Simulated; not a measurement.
PbI₂ (CdI2 type)

```xyz
6
Lattice="9.1186 0.0000 0.0000 -2.2796 3.9485 0.0000 0.0000 0.0000 6.9727" Properties=species:S:1:pos:R:3 pbc="T T T"
Pb     0.0000     0.0000     0.0000
Pb     4.5593     0.0000     0.0000
I      0.0000     2.6323     1.8890
I      4.5593     2.6323     1.8890
I      2.2796     1.3162     5.0836
I      6.8389     1.3162     5.0836
```

In this cell atom 6 (I, nearest neighbour Pb at 3.240 Å; its periodic images, 4.6 Å or more away, move with it) is moved by s along Cartesian [111], unit vector (0.577, 0.577, 0.577); all other atoms and the cell stay fixed.

All values below come from PBE-D3(BJ) (plane waves to 420 eV, PAW, scalar-relativistic). k mesh 7×7×4 (Γ-centred), Fermi-Dirac smearing 0.05 eV. The energy includes the smearing's −TS. PbI2 was relaxed with its symmetry unable to fall. Spin-orbit coupling is left out, though I and Pb are heavy. The PAW data are the program's earlier set. ΔE is measured from the undisplaced structure.

```tsv
s (Å)	ΔE (meV/cell)
-0.320	110.6
-0.256	72.9
-0.192	42.3
-0.128	19.4
-0.064	5.0
0.000	0.0
0.064	5.3
0.128	withheld
0.192	51.1
0.256	94.0
0.320	152.0
```

Q: Fit a polynomial form (powers 2, 3, 4) to the given rows and predict ΔE at s = 0.128.

A: Least squares on the 10 given rows: ΔE = (1258)·s² + (630.7)·s³ + (234.6)·s⁴, in meV/cell with s in Å; root-mean-square residual 0.04 meV/cell. At 0.128 the fit gives 22.0 meV/cell; the calculation gives 22.0 meV/cell, the same to the digits shown. The quadratic term alone would give 20.6 meV/cell.

(A displaced cell: forces are minus the slopes of the energy, force constants its curvatures, and phonons follow from these.)
